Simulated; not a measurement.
Task: Ti2Pd (MoSi2 or CaC2 type, I4/mmm) is relaxed with DFT-r²SCAN with PAW potentials. What lattice parameters of the conventional cell result?

Result: a = 3.102 Å, c = 9.930 Å.

Task: Give the free coordinates with the occupied sites.

Result: In one choice of origin and axes:

```
atom  site  symmetry       x       y       z
----  ----  --------  ------  ------  ------
Ti      4e       4mm  0.0000  0.0000  0.3359
Pd      2a     4/mmm  0.0000  0.0000  0.0000
```

The first step of the workflow began from a Materials Project structure, measured or hypothetical; the Crystallography Open Database files this formula in space group No. 139, but the cells were not matched. Whether it is the stable phase at ambient conditions was not checked. The cell was relaxed with r²SCAN under the symmetry of its start; its stability against distortions is not shown here. The run is not spin-polarised. Axis ratios of metals converge slowly with the k-mesh, so a and c are less sure than the volume.

Potentials: the later of the program's two PAW sets.
